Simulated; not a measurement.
Monolayer Au (flat triangular-type, P6/mmm in the vacuum cell, 1 atoms) under equal strain ε along x and y, atoms relaxed, PBE (plane waves, PAW). Strained cells keep size and symmetry, so buckling is not allowed; words on stability below refer to the unstrained layer.

```json
[
 {"ε (%)": "-4", "tension xx (N/m)": "-7.60"},
 {"ε (%)": "-2", "tension xx (N/m)": "-3.21"},
 {"ε (%)": "0", "tension xx (N/m)": "0.00"},
 {"ε (%)": "2", "tension xx (N/m)": "2.31"},
 {"ε (%)": "4", "tension xx (N/m)": "?"}
]
```

### Question
Fit the shown tensions and predict the withheld one.

### Answer
A parabola gives σ = 0.04 + 138.7ε + (-1300)ε² N/m, whose slope estimates C11 + C12. At ε = 0.04 that is 3.51 N/m. The run itself gave 3.96 N/m.

The layer was typed in or built on a layer type; whether it exists free-standing was not checked. It is flat by the symmetry kept. The PBE relaxation kept the symmetry of its start; whether a distortion lowers the energy is not shown. Spin–orbit coupling is left out wherever it is not named.

Potentials: the later of the program's two PAW sets.
